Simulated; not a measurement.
HfAs₄Ge₂:
```yaml
crystal:
  lattice:
    - [3.87047, 0.00000, 0.00000]
    - [-1.93524, 3.35193, 0.00000]
    - [0.00000, 0.00000, 46.00000]
  atoms:
    - { symbol: As, position: [0.33333, 0.66667, 0.39041] }
    - { symbol: Ge, position: [0.66667, 0.33333, 0.41446] }
    - { symbol: As, position: [0.66667, 0.33333, 0.46722] }
    - { symbol: Hf, position: [0.00000, 0.00000, 0.50000] }
    - { symbol: As, position: [0.33333, 0.66667, 0.53278] }
    - { symbol: Ge, position: [0.33333, 0.66667, 0.58554] }
    - { symbol: As, position: [0.66667, 0.33333, 0.60959] }
```
Free-standing layer in the xy plane with vacuum along z and no interaction between images.

Relaxed with PBE.

All from DFT-PBE with PAW potentials, unless another level is named. Give the electronic character.

metallic.

Next, the gap with spin–orbit coupling?

none.

Predict the work function.

4.52 eV.

Space group P-3m1 (MA2Z4 (octahedral core, outer Z over the far inner Z)-type). The layer was typed in or built on a layer type; whether it exists free-standing was not checked. The cell was relaxed with PBE under the symmetry of its start; whether a distortion lowers the energy is not shown. The run is not spin-polarised. Scalar-relativistic: spin–orbit coupling is off unless named, which matters more the heavier the elements.

Potentials: the later of the program's two PAW sets.
